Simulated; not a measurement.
ZnO (rock salt), relaxed and computed with several functionals (plane waves, PAW). Much of their spread follows the volume that each gives.

```csv
functional,V (Å³/atom),"highest Γ mode, no LO–TO term (cm⁻¹)"
r²SCAN,9.71,240
PBE,10.15,204
PBEsol,9.70,?
LDA,9.35,245
```

Problem. Fit a straight line to ln ω against ln V and predict the withheld value.

Solution. Least squares on the 3 shown rows: ln ω = -2.27 × ln V + (10.598), with a scatter of 3 %. For PBEsol this gives 231. The run itself gave 232, within the scatter.

Not the usual ambient phase: ZnO, rock salt. All cells were relaxed under the symmetry of their starts (and spin orders); stability against distortions was not tested throughout.

Potentials: the later of the program's two PAW sets.

The program is a plane-wave DFT code.
